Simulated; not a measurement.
Crystals of one structure type (zinc blende) and one family of elements, relaxed and computed with DFT-r²SCAN with PAW potentials; HSE06 gaps on those cells.

```csv
crystal,gap (eV),HSE06 gap (eV)
InAs,0.08,0.36
BiB,0.39,?
GaSb,0.42,0.77
GaAs,0.96,1.36
GaP,1.84,2.26
GaN,2.17,3.00
AlN,3.94,4.55
```

Fit a straight line to E_g(HSE06) against E_g and predict the withheld value.

Least squares on the 6 shown rows: E_g(HSE06) = 1.100 × E_g + (0.325), with a scatter of 0.13. For BiB this gives 0.75. The run itself gave 0.89, a miss about as large as the scatter.

Constructed cells (a structure type filled with these elements, in neither database checked): BiB, zinc blende. All cells were relaxed under the symmetry of their starts (and spin orders); stability against distortions was not tested throughout. Spin–orbit coupling is left out wherever it is not named.

Potentials: the later of the program's two PAW sets.
